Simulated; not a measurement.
A geometry of ZnAu away from equilibrium: step 3 of the relaxation of a relaxed ZnAu cell displaced along its unstable phonon at q = (½, ½, 0) of its primitive reciprocal cell (28i cm⁻¹), largest move 0.15 Å. Level of theory: PBE (plane waves to 420 eV, PAW, scalar-relativistic). Γ-centred k-mesh 9×9×6 on the run's cell (coarser than for final values), Fermi–Dirac smearing 0.05 eV. The plane waves were selected for a different cell earlier on the path.

```yaml
crystal:
  lattice:
    - [6.85104, 0.10719, 0.00000]
    - [3.47912, 3.47912, 0.00000]
    - [0.00000, 0.00000, 5.53084]
  atoms:
    - { symbol: Au, position: [0.23883, 0.08173, 0.84212] }
    - { symbol: Au, position: [0.76117, 0.91827, 0.84212] }
    - { symbol: Au, position: [0.73883, 0.44062, 0.15788] }
    - { symbol: Au, position: [0.26117, 0.55938, 0.15788] }
    - { symbol: Zn, position: [0.23844, 0.08227, 0.35750] }
    - { symbol: Zn, position: [0.76156, 0.91773, 0.35750] }
    - { symbol: Zn, position: [0.73844, 0.44085, 0.64250] }
    - { symbol: Zn, position: [0.26156, 0.55915, 0.64250] }
```

Task: Give the Cartesian forces on all atoms (eV/Å).

Result: 
```tsv
atom	Fx	Fy	Fz
Au1	-0.08	-0.30	-0.03
Au2	0.08	0.30	-0.03
Au3	0.30	0.08	0.03
Au4	-0.30	-0.08	0.03
Zn5	0.08	0.07	0.03
Zn6	-0.08	-0.07	0.03
Zn7	-0.07	-0.08	-0.03
Zn8	0.07	0.08	-0.03
```

The path ends in Pbcm (No. 57). No spin polarisation in the result.

The run could not lose the symmetry of its start: the end is stationary, and may be a saddle point rather than a minimum.

The end of the path is a generated cell of ZnAu: the first start was made by placing the elements on the sites of a structure type, and the end was not matched to a known phase here, so it may be hypothetical. Known forms of ZnAu include space group No. 221.
